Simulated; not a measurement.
LiCl:
```cif
data_Cl4Li4
_chemical_formula_sum 'Li4 Cl4'
_space_group_name_H-M_alt 'Fm-3m'
_space_group_IT_number 225
_space_group_name_Hall '-F 4 2 3'
_cell_length_a 4.96422
_cell_length_b 4.96422
_cell_length_c 4.96422
_cell_angle_alpha 90.000
_cell_angle_beta 90.000
_cell_angle_gamma 90.000
loop_
_atom_site_label
_atom_site_type_symbol
_atom_site_symmetry_multiplicity
_atom_site_Wyckoff_symbol
_atom_site_fract_x
_atom_site_fract_y
_atom_site_fract_z
_atom_site_occupancy
Li1 Li 4 a 0.00000 0.00000 0.00000 1
Cl1 Cl 4 b 0.50000 0.50000 0.50000 1
```
(The calculation used a cell of 2 atoms; values per cell refer to that cell.)

Relaxed with LDA.

Decompose the optical modes at the zone centre into irreducible representations, and say which are infrared and Raman allowed.

Point group m-3m: Γ_opt = T1u. Infrared: T1u. Raman: none.

Assign frequencies (DFPT, LDA (plane waves, PAW); without the LO–TO term).

T1u 228 cm⁻¹.

The cell was relaxed with LDA under the symmetry of its start.

Potentials: the earlier of the program's two PAW sets. The files were generated under PBE; for other functionals the program regenerates the frozen cores, and for LDA and PBEsol the local potential too.
